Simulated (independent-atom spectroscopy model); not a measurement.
## X-ray reflectivity of GaN / CdTe / Ru / ZrO₂ / Si

Simulated: specular X-ray reflectivity by Parratt recursion with Névot-Croce roughness and Henke factors; no beam divergence or background; θ is the grazing angle of incidence, not 2θ. Photon energy 8047.8 eV; layers from the top.

```csv
layer,density (g/cm³),thickness (nm),roughness of its top (nm)
GaN,5.54,2.18,0.33
CdTe,5.25,20.5,0.73
Ru,10.64,5.7,0.52
ZrO₂,5.27,13.7,0.9
Si,2.33,substrate,0.29
```

(θ (°), log₁₀ R): (0.070, -0.01), (0.090, -0.02), (0.110, -0.02), (0.130, -0.02), (0.150, -0.03), (0.170, -0.04), (0.190, -0.04), (0.210, -0.05), (0.230, -0.07), (0.250, -0.09), (0.270, -0.12), (0.290, -0.18), (0.310, -0.34), (0.330, -0.90), (0.350, -1.00), (0.370, -0.57), (0.390, -0.61), (0.410, -0.85), (0.430, -1.44), (0.450, -1.64), (0.470, -1.01), (0.490, -0.84), (0.510, -0.90), (0.530, -1.17), (0.550, -1.68), (0.570, -2.59), (0.590, -2.32), (0.610, -1.78), (0.630, -1.52), (0.650, -1.44), (0.670, -1.54), (0.690, -1.86), (0.710, -2.58), (0.730, -3.46), (0.750, -2.56), (0.770, -2.37), (0.790, -2.44), (0.810, -2.50), (0.830, -2.43), (0.850, -2.42)

The reflectivity stays below one half from 0.31° on. Away from its ends the grid shows 5 minima deeper than 0.02 in log₁₀ R, and log₁₀ R is -2.4 at 0.85°.
